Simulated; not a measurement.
**How far is this NbAl2 from the hull?**

Theory: DFT PBE, scalar-relativistic, plane waves, PAW. Settings: cutoff 420 eV, Γ-centred meshes spaced at most about 0.3 Å⁻¹, and about 0.25 Å⁻¹ or finer for metals (2π included), Gaussian smearing. No spin polarisation.

Formation energies are uncorrected and refer to the elements' standard structures at the same level.

All energies are static (0 K, no zero-point motion).

The competitors are the elements and 3 reference phases of this chemical system (from databases or known types: Nb2Al, Nb3Al, NbAl3), relaxed at the same level; other known phases may be missing.

The candidate was reached from: ordered superstructure of bcc.

```cif
data_structure
_symmetry_space_group_name_H-M 'P 1'
_symmetry_Int_Tables_number 1
_cell_length_a 5.5308
_cell_length_b 5.5308
_cell_length_c 5.5308
_cell_angle_alpha 147.149
_cell_angle_beta 147.149
_cell_angle_gamma 47.143
_cell_volume 49.59
loop_
_atom_site_label
_atom_site_type_symbol
_atom_site_fract_x
_atom_site_fract_y
_atom_site_fract_z
_atom_site_occupancy
Al1 Al 0.32797 0.32797 0.00000 1
Al2 Al 0.67203 0.67203 0.00000 1
Nb1 Nb 0.00000 0.00000 0.00000 1
```

Task: Is it stable, and against what?

Result: Not stable. Its formation energy is -0.124 eV/atom. The lowest competing mixture at this composition is this:

```json
{"phase": "NbAl3", "space group": "I4/mmm (No. 139)", "source": "Materials Project", "share of atoms": "0.8000", "ΔE_f (eV/atom)": "-0.422"}
{"phase": "Nb2Al", "space group": "P4_2/mnm (No. 136)", "source": "Materials Project", "share of atoms": "0.2000", "ΔE_f (eV/atom)": "-0.295"}
```

The mixture lies at -0.397 eV/atom, and the candidate lies 0.27 eV/atom above it. The candidate matches no cell in the subsets of the Crystallography Open Database and the Materials Project at hand. The margin is far too high for a likely synthesis. Shaken at random and relaxed again it fell by 75 meV/atom, so it probably isn't a firm minimum. It has the MoSi2 (C11b) type.
